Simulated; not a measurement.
## Data sheet: SrHfO3 (DFT)

SrHfO3:
```
CELL_PARAMETERS angstrom
     -2.85714     2.85714     4.13561
      2.85714    -2.85714     4.13561
      2.85714     2.85714    -4.13561
ATOMIC_POSITIONS crystal
  Sr 0.25000 0.75000 0.50000
  Sr 0.75000 0.25000 0.50000
  Hf 0.50000 0.50000 0.00000
  Hf 0.00000 0.00000 0.00000
  O  0.69257 0.19257 0.88514
  O  0.30743 0.80743 0.11486
  O  0.19257 0.30743 0.50000
  O  0.80743 0.69257 0.50000
  O  0.75000 0.75000 0.00000
  O  0.25000 0.25000 0.00000
```

Space group I4/mcm (No. 140); conventional cell a = b = 5.714 Å, c = 8.271 Å, α = β = γ = 90.00°.

Method: DFT-PBEsol with PAW potentials. Structure relaxed to zero pressure with the same functional. Other levels are named where they apply.

Cell and energy:

- Volume per atom = 13.50 Å³
- Density = 7.72 g/cm³
- Formation energy from the elements (no fitted shifts) = -3.38 eV/atom

Electronic structure:

Band gap: 4.09 eV (smallest direct gap 4.09 eV)
Valence-band maximum: on the Γ–M line, 15 % of the way from Γ
Conduction-band minimum: at Γ
Electron effective mass, band 1 of 2 at the edge: 0.81 along x, 0.47 along z (mₑ)
Electron effective mass, band 2 of 2 at the edge: 0.74 along x, 0.47 along z (mₑ)
Electron effective mass with spin–orbit coupling: 0.47, 0.77, 0.77 mₑ (principal values)
Hole effective mass with spin–orbit coupling: 0.51, 0.51, 5.1 mₑ (principal values)
HSE06 gap on the PBEsol cell: 5.78 eV
Gap with spin–orbit coupling: 3.95 eV

Mechanics:

- Bulk modulus (Birch–Murnaghan fit) = 159 GPa
- Pressure derivative B′ = 4.1

Dielectric response:

Electronic dielectric constant ε∞ (DFPT): 4.44 (xx = yy), 4.58 (zz)
Born charges (a third of the trace): Sr +2.53, Hf +5.70, O -2.75 to -2.73 e

The workflow started from a Materials Project entry (that database holds measured and hypothetical structures alike); the Crystallography Open Database copy checked does not list it. COD files the formula under space group No. 62, 63, 221. Whether it is the stable phase at ambient conditions was not checked. The PBEsol relaxation kept the symmetry of its start; whether a distortion lowers the energy is not shown. No spin polarisation was allowed. The references are the lowest solids computed at this level, not always the standard phases (solids in place of the gases). Scalar-relativistic: spin–orbit coupling is off unless named, which matters more the heavier the elements.

Potentials: the later of the program's two PAW sets.
